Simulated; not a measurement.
ZrPbO₃ (cubic perovskite, space group No. 221) under volume change, the unnamed program at the PBE level (PAW), scaled uniformly.

| V (Å³/atom) | E − E(relaxed) (meV/atom) | P (GPa) |
|---|---|---|
| 13.352 | 68.5 | 18.07 |
| 13.792 | 28.8 | 11.05 |
| 14.233 | 6.8 | 5.08 |
| 14.673 | 0.0 | 0.01 |
| 15.113 | 6.1 | -4.31 |
| 15.553 | 23.1 | -7.98 |
| 15.993 | 49.4 | -11.10 |

Question: What does a third-order Birch–Murnaghan fit give for V₀, B₀ and B′?

Answer: V₀ = 14.67 Å³/atom, B₀ = 156 GPa, B′ = 4.4.

Space group Pm-3m (cubic perovskite). The cell is a constructed one: a structure type filled with these elements; the Crystallography Open Database copy checked does not list it. COD files the formula under space group No. 38, 55, so this cell is another polymorph or a model. Its standing as an ambient phase is unchecked. The cell was relaxed with PBE under the symmetry of its start; its stability against distortions is not shown here. The run is not spin-polarised. Scalar-relativistic: spin–orbit coupling is off unless named, which matters more the heavier the elements.

Potentials: the later of the program's two PAW sets.
